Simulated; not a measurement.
From the elastic tensor of NbZn3 at 10 GPa (stress–strain coefficients) to moduli and sound speeds

Method: DFT PBEsol, scalar-relativistic, plane waves, PAW. Cutoff 420 eV, 12×12×12 k-points (Γ-centred), Fermi-Dirac smearing of 0.15 eV. No spin polarisation.

It takes space group Pm-3m (No. 221, cubic). Conventional cell: a = 3.799 Å, b = 3.799 Å, c = 3.799 Å, α = 90.00°, β = 90.00°, γ = 90.00°. Around Nb (site symmetry m-3m) lie 12 Zn at 2.69 Å. Around Zn (site symmetry 4/mmm) lie 4 Nb at 2.69 Å and 8 Zn at 2.69 Å.

In a metal, frequencies and elastic constants depend on the k mesh and the smearing, soft modes and shear constants most. Other phases may be more stable at this pressure.

Relaxed-ion constants (GPa, on the Cartesian axes of the calculation):
C11 = 276.7, C12 = 136.9, C13 = 136.9, C22 = 276.7, C23 = 136.9, C33 = 276.7, C44 = 123.0, C55 = 123.0, C66 = 123.0 GPa; the others vanish.

Density 8.751 g/cm³; 4 atoms in 54.85 Å³.

The values that follow are for a polycrystal of randomly turned grains, by Hill's mean where one number stands.

```
Bulk modulus, Voigt / Reuss / Hill          : 183.5 / 183.5 / 183.5 GPa
Shear modulus, Voigt / Reuss / Hill         : 101.8 / 94.3 / 98.1 GPa
Young's modulus                             : 250 GPa
Poisson ratio                               : 0.273
Pugh ratio B/G                              : 1.87
Universal anisotropy index                  : 0.39
Longitudinal and transverse sound speeds    : 5993 and 3347 m/s
Debye temperature from the mean sound speed : 464 K
```

Cost: 1 run of about 3.6 core-minutes, on Arm Neoverse N1 (shared hosts).